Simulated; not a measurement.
# Relaxation of KP$_{2}$Rh$_{2}$

All numbers below come from DFT PBEsol, scalar-relativistic, plane waves, PAW. Run with 420 eV cutoff, 10×10×4 k-mesh, Gaussian smearing of 0.10 eV, no spin polarisation.

What was changed: strain along c alone, the other axes held, atoms relaxed: -4.5 %.

Command:

```bash
dft run input.yaml --threads 1 --pin off --max-ram 2560MiB --backend cpu --events-out ev --progress --plain --runs-dir out
```

Input:

```yaml
crystal:
  lattice:
    - [3.8805222477, 0.0, 0.0]
    - [0.0, 3.8805222477, 0.0]
    - [0.0, 0.0, 12.3247842274]
  atoms:
    - { symbol: K, position: [0.0, 0.0, 0.0] }
    - { symbol: K, position: [0.5, 0.5, 0.5] }
    - { symbol: P, position: [0.0, 0.0, 0.3513275765] }
    - { symbol: P, position: [0.5, 0.5, 0.1486724235] }
    - { symbol: P, position: [0.5, 0.5, 0.8513275765] }
    - { symbol: P, position: [0.0, 0.0, 0.6486724235] }
    - { symbol: Rh, position: [0.0, 0.5, 0.25] }
    - { symbol: Rh, position: [0.5, 0.0, 0.25] }
    - { symbol: Rh, position: [0.5, 0.0, 0.75] }
    - { symbol: Rh, position: [0.0, 0.5, 0.75] }
basis:
  ecutwfc: 420
kpoints:
  mp_grid: { grid: [10, 10, 4] }
hamiltonian:
  xc: pbesol
scf:
  occupations: { method: gaussian, width: 0.1 }
output:
  forces: true
  stress: true
  eigenvalues: true
relax:
  adjacent_minimum: "off"
  f_tol: 0.008
  max_steps: 40
```

F is the free energy.

Steps:

```
step F − F(1) (eV) largest force component (eV/Å)
   1         0.0000                           0.319
   2        -0.0110                           0.015
   3        -0.0110                           0.015
   4        -0.0110                           0.000
```

Relaxed structure:

```cif
data_structure
_symmetry_space_group_name_H-M 'P 1'
_symmetry_Int_Tables_number 1
_cell_length_a 3.8805
_cell_length_b 3.8805
_cell_length_c 12.3248
_cell_angle_alpha 90.000
_cell_angle_beta 90.000
_cell_angle_gamma 90.000
_cell_volume 185.59
loop_
_atom_site_label
_atom_site_type_symbol
_atom_site_fract_x
_atom_site_fract_y
_atom_site_fract_z
_atom_site_occupancy
K1 K 0.00000 0.00000 0.00000 1
K2 K 0.50000 0.50000 0.50000 1
P1 P 0.00000 0.00000 0.35273 1
P2 P 0.50000 0.50000 0.14727 1
P3 P 0.50000 0.50000 0.85273 1
P4 P 0.00000 0.00000 0.64727 1
Rh1 Rh 0.00000 0.50000 0.25000 1
Rh2 Rh 0.50000 0.00000 0.25000 1
Rh3 Rh 0.50000 0.00000 0.75000 1
Rh4 Rh 0.00000 0.50000 0.75000 1
```

The structure is tetragonal, space group I4/mmm (No. 139). The conventional cell has a = 3.881 Å, b = 3.881 Å, c = 12.325 Å, α = 90.00°, β = 90.00°, γ = 90.00°. K (site symmetry 4/mmm) is surrounded by 8 P at 3.29 Å and 8 Rh at 3.64 Å. Around P (site symmetry 4mm) lie 4 Rh at 2.32 Å. Rh (site symmetry -4m2) has 4 P at 2.32 Å as nearest neighbours.

The run converged. It took 2.9 min on 1 thread of Arm Neoverse V1, with other jobs on the host, peak memory 0.76 GiB.